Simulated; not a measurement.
Consider the following.

BN in space group P6_3/mmc (No. 194; B on 2b, N on 2d), a = b = 2.4970 Å, c = 6.6618 Å, α = β = 90.00°, γ = 120.00°.

This is the r²SCAN+D4-relaxed structure.

### Question
All from r²SCAN+D4 (plane waves, PAW), unless another level is named. Predict the static dielectric constant ε0 (ions relaxed, cell fixed).

### Answer
6.26 (xx = yy), 2.95 (zz).

### Question
What about the Born charges (a third of the trace)?

### Answer
B +2.05, N -2.05 e.

### Question
Give the electronic dielectric constant ε∞ (DFPT).

### Answer
4.51 (xx = yy), 2.58 (zz).

The workflow started from a Materials Project entry (that database holds measured and hypothetical structures alike). Its sites differ from those of the usual phase in this space group: another stacking or structure type. The cell was relaxed with r²SCAN+D4 under the symmetry of its start; phonons on a q-mesh show no instability.

Potentials: the earlier of the program's two PAW sets. The files were generated under PBE; for other functionals the program regenerates the frozen cores, and for LDA and PBEsol the local potential too.
